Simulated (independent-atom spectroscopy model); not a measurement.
## X-ray reflectivity of InP / GaAs / TiN / V / SiC

Calculated: specular X-ray reflectivity by Parratt recursion with Névot-Croce roughness and Henke factors; no beam divergence or background; θ is the grazing angle of incidence, not 2θ. Photon energy 8047.8 eV; layers from the top.

| layer | density (g/cm³) | thickness (nm) | roughness of its top (nm) |
| --- | --- | --- | --- |
| InP | 4.18 | 16.2 | 0.83 |
| GaAs | 4.79 | 21.1 | 0.63 |
| TiN | 4.74 | 17.5 | 0.27 |
| V | 5.72 | 14.2 | 0.3 |
| SiC | 3.21 | substrate | 0.11 |

```tsv
θ (°)	log₁₀ R
0.06	-0.02
0.07	-0.02
0.08	-0.02
0.09	-0.03
0.1	-0.03
0.11	-0.03
0.12	-0.04
0.13	-0.04
0.14	-0.04
0.15	-0.05
0.16	-0.05
0.17	-0.06
0.18	-0.06
0.19	-0.07
0.2	-0.08
0.21	-0.08
0.22	-0.09
0.23	-0.10
0.24	-0.12
0.25	-0.14
0.26	-0.17
0.27	-0.21
0.28	-0.29
0.29	-0.48
0.3	-1.30
0.31	-0.73
0.32	-0.96
0.33	-1.31
0.34	-0.95
0.35	-1.25
0.36	-1.60
0.37	-1.10
0.38	-1.03
0.39	-1.31
0.4	-1.87
0.41	-1.84
0.42	-1.67
0.43	-1.80
0.44	-2.06
0.45	-1.98
```

The reflectivity stays below one half from 0.29° on. Away from its ends the grid shows 5 minima deeper than 0.02 in log₁₀ R, and log₁₀ R is -2.0 at 0.45°.
